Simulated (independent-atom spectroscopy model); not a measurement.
Angle-resolved photoemission from 0.86 nm WS₂ on SiC

Model calculation of the angle-resolved photoelectron peak ratio of a uniform film on a substrate, with effective attenuation lengths from TPP-2M inelastic mean free paths (nominal band gaps) corrected for elastic scattering by the single-scattering albedo, Dirac-Hartree-Slater cross sections, magic-angle geometry in the dipole approximation. Angles are from the surface normal. Film WS₂ (6.67 g/cm³) on SiC (3.21 g/cm³), photon energy 1486.7 eV, peaks W 4d5/2 (film) and C 1s (substrate).

Attenuation lengths: 1.89 nm for the film peak in the film, 1.84 nm for the substrate peak in the film and 2.32 nm in the substrate.

The ratio is R = R∞·[1 − exp(−d/(L_f cos θ))]/exp(−d/(L_s cos θ)), with L_f and L_s the first two lengths and R∞ = 2.666 the ratio of the bulk signals, which holds the third.

```tsv
emission angle (°)	film/substrate ratio
0	1.55
10	1.58
20	1.68
30	1.87
40	2.19
45	2.45
50	2.79
55	3.29
```
